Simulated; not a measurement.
A short materials screen. A cold calorimeter or bolometer resolves small energies when its absorber holds little heat, and in an insulator that falls as (T/Θ)³.

The yardstick is Si. A cube of 1 mm edge at 2 K; all rows have a gap at this level.

Levels of theory: Debye temperature: r²SCAN, elastic tensor, Hill average; volume per atom, density: r²SCAN, relaxed cell.

Model phases, started by placing the elements on a structure type or from a typed cell, with no claim that they are known: Ga2O3 (bixbyite). Runs started from generated or typed cells of the structure named: Si; SnO2. Over 15 meV/atom above the lowest phase of their formula at hand: Ga2O3 (bixbyite) (34 meV/atom, r²SCAN). Spin–orbit coupling is left out unless named.

| crystal | Debye temperature (K) | V (Å³/atom) | density (g/cm³) |
|---|---|---|---|
| Si (diamond type), reference | 659 | 20.17 | 2.31 |
| Ga2O3 (bixbyite) | 604 | 9.94 | 6.26 |
| SnO2 (rutile) | 547 | 12.09 | 6.90 |
| RbCl (rock salt) | 174 | 36.17 | 2.78 |

Working rules: C per volume = 1944 J/(K·mol)(T/Θ)³/(0.6022 V) = 3228 (T/Θ)³/V; thermodynamic noise = √(k_B T² C_total); relative noise = noise/noise_ref.

Question: Work out C, noise and relative noise for Ga2O3 (bixbyite).

Answer: 
1. C = 3228 × (2/604)³/9.94 = 1.179e-5 J/K per cm³
2. noise: 2 × √(1.3806×10⁻²³ × 1.179e-5 × 0.00100)/1.602×10⁻¹⁹ = 5037 eV
3. relative noise: 5037/3100 = 1.62

Question: Put the candidates in order of relative noise, lowest first.

Answer: The same steps for every row:

| crystal | C (J/K per cm³) | noise (eV) | noise (relative) |
|---|---|---|---|
| Si (diamond type), reference | 4.474e-6 | 3100 | 1.00 |
| Ga2O3 (bixbyite) | 1.179e-5 | 5037 | 1.62 |
| SnO2 (rutile) | 1.305e-5 | 5300 | 1.71 |
| RbCl (rock salt) | 1.355e-4 | 17080 | 5.5 |

By relative noise (lowest first): Si (1.00 ± 0.060), Ga2O3 (bixbyite) (1.62 ± 0.098) ≈ SnO2 (1.71 ± 0.10), RbCl (5.5 ± 0.33). The ± follows from allowances picked for this note (Debye temperature 4 %, volume per atom 1 %), carried to first order and added in quadrature, each row's own inputs moving alone; ≈ joins neighbours closer than their two ± added in quadrature. On this figure 0 of 3 candidates do clearly better than the reference.

Θ comes from averaged elastic constants. Free carriers, two-level defects, nuclear spins and metal films add heat capacity that the Debye law lacks. Where several phases of a formula are at hand, those over 0.1 eV/atom above the lowest were not drawn (by r²SCAN where it compared them, else by the largest value; a layered or molecular lowest phase counts only with a dispersion term); other phases could lie lower still. The rows are a sample and no shortlist: familiar crystals first, some related and some not, whatever their agreement with measurement; tables with many equal figures were not kept. Limits of the draw: gap over 1 eV but for Si, Ge and GaAs, no magnets; for moduli and speeds, an anisotropy index under 2.5, no layered crystals; no unfamiliar magnets, and cubic perovskites only if shown or known to be stable. As a rule kept out of such tables: 4f compounds, open-shell compounds run without a Hubbard term, cells found unstable in the tests at hand, cells close to a higher symmetry, and runs set to a pressure or over 12 % in volume from the crystal's fullest run.
